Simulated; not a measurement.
## BiF3-type ThCo3

Method: PBEsol, scalar-relativistic; collinear spin; PAW, 420 eV, Γ-centred 8×8×8 mesh, 0.05 eV Gaussian smearing; PAW files: the program's generated set soft_2.

```yaml
crystal:
  lattice:
    - [0.00000, 3.13869, 3.13869]
    - [3.13869, 0.00000, 3.13869]
    - [3.13869, 3.13869, 0.00000]
  atoms:
    - { symbol: Th, position: [0.00000, 0.00000, 0.00000] }
    - { symbol: Co, position: [0.50000, 0.50000, 0.50000] }
    - { symbol: Co, position: [0.25000, 0.25000, 0.25000] }
    - { symbol: Co, position: [0.75000, 0.75000, 0.75000] }
```

The structure was built from a prototype; whether the compound forms in it isn't claimed.

Magnetic state: ferromagnetic, site spin moments Co 1.40, 0.24 μB.

At this volume the pressure is -9.2 GPa, so the search was stopped short, and this level's equilibrium lies at a smaller volume.

The cell has space group Fm-3m (read at 0.01 Å). In it the stress is -9.22, -9.22, -9.22, 0.00, 0.00, 0.00 GPa and the largest force component 0.000 eV/Å. Each change below starts from this cell, without further relaxation. Stress is in GPa, positive in compression, in the order xx, yy, zz, yz, xz, xy; energies are counted from the cell above and are free energies with the smearing's entropy, which match forces and stress in a metal.

Question: What happens when atom 2 (Co) is moved by 0.02 Å along y?

Answer: The energy changes by 0.3 meV per cell, and the force on it along the shift is -0.0292 eV/Å (−F/u = 1.46 eV/Å²). Stress: -9.21, -9.21, -9.21, 0.00, 0.00, 0.00.
```tsv
atom	Fx (eV/Å)	Fy	Fz
Th1	0.000	0.047	0.000
Co2	0.000	-0.029	0.000
Co3	0.000	-0.009	0.000
Co4	0.000	-0.009	0.000
```

1 further change ended in another electronic state and is left out.

Spin–orbit coupling, which matters for such heavy elements, is left out. The run wasn't fully tested for a lower electronic state. Site moments are of spin, integrated over atomic spheres. Only parallel moments were tried, so the real magnetic order may be another.

Timing: of two timed runs behind this (inputs of 4 atoms), the shorter took 11 s of wall time and the longer 14 s, on 4 threads (processor not recorded). Of these: PBEsol single point, 11 s. The program was a development build.
